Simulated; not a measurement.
## Exchange couplings of MnSe (F-43m)

The source of the geometry is a structure as deposited in COD, repeated to hold the magnetic orders; atoms and cell stay fixed.

Functional, mesh and filling: PBE, 9×9×9 k mesh, Fermi–Dirac smearing of 0.05 eV. PAW means the program on its default frozen-core files. Site moments are integrated in spheres about the atoms.

The input and its command:

```yaml
crystal:
  lattice:
    - [0.0, 2.91, 2.91]
    - [-2.91, 2.91, 0.0]
    - [-2.91, -2.91, 5.82]
  atoms:
    - { symbol: Mn, position: [0.0, 0.0, 0.0], spin: 4.1 }
    - { symbol: Mn, position: [0.0, 0.5, 0.5], spin: -4.1 }
    - { symbol: Se, position: [0.75, 0.625, 0.875] }
    - { symbol: Se, position: [0.75, 0.125, 0.375] }
magnetization:
  spin_polarized: true
kpoints:
  mp_grid: { grid: [9, 9, 9] }
scf:
  occupations: { method: fermi_dirac, width: 0.05 }
  lower_state_search: "off"
hamiltonian:
  xc: pbe
  pseudopotentials: { kind: paw }
output:
  eigenvalues: false
  eigenstates:
    nscf_kmesh: { grid: [9, 9, 9] }
    top_band: c57
    exchange_couplings: { magnetic: [{ species: Mn }] }
```

Command: `dft run input.yaml --threads 2 --pin off --max-ram 6144MiB --backend cpu --events-out ev --progress --plain --runs-dir out`

Site moments (μB): Mn1 4.07, Mn2 -4.07, Se3 0.04, Se4 -0.04. Cell moment 0.00 μB.

Couplings come from the force theorem (directions of the magnetic atoms constrained, all else relaxed) on a 9×9×9 mesh, with E = −Σ J e_i·e_j over ordered pairs of unit vectors, so positive J favours parallel moments.

| pair | count | J PAW (meV) |
| --- | --- | --- |
| Mn1–Mn at 4.12 Å, set 1 | 6 | -17.24 |
| Mn1–Mn at 4.12 Å, set 2 | 6 | -14.20 |
| Mn1–Mn at 5.82 Å | 6 | +0.10 |
| Mn1–Mn at 7.13 Å, set 1 | 6 | +0.99 |
| Mn1–Mn at 7.13 Å, set 2 | 6 | +0.15 |
| Mn1–Mn at 7.13 Å, set 3 | 12 | +0.35 |
| Mn1–Mn at 8.23 Å, set 1 | 6 | -0.12 |
| Mn1–Mn at 8.23 Å, set 2 | 6 | +0.03 |
| Mn1–Mn at 9.20 Å, set 1 | 12 | +0.02 |
| Mn1–Mn at 9.20 Å, set 2 | 12 | 0.00 |
| Mn1–Mn at 10.08 Å, set 1 | 6 | -0.05 |
| Mn1–Mn at 10.08 Å, set 2 | 2 | -0.01 |
| Mn1–Mn at 10.89 Å, set 1 | 12 | -0.03 |
| Mn1–Mn at 10.89 Å, set 2 | 12 | +0.01 |
| Mn1–Mn at 10.89 Å, set 3 | 24 | 0.00 |
| Mn1–Mn at 11.64 Å | 6 | 0.00 |

Pairs at one distance with different couplings are listed as sets.

The program reports that this state isn't the lowest of its own couplings.

The couplings come from one mesh, and their convergence in k wasn't tested.


The runs typed with the search for lower states off end where their start leads. These are results for the start and cell typed.

Cost: a run of the calculation behind this (4 atoms in its input) took 18 min of wall time on 2 threads of Intel Xeon Platinum 8488C (Sapphire Rapids), with a peak memory of 3.3 GiB. The host was shared, and the program was a development build.
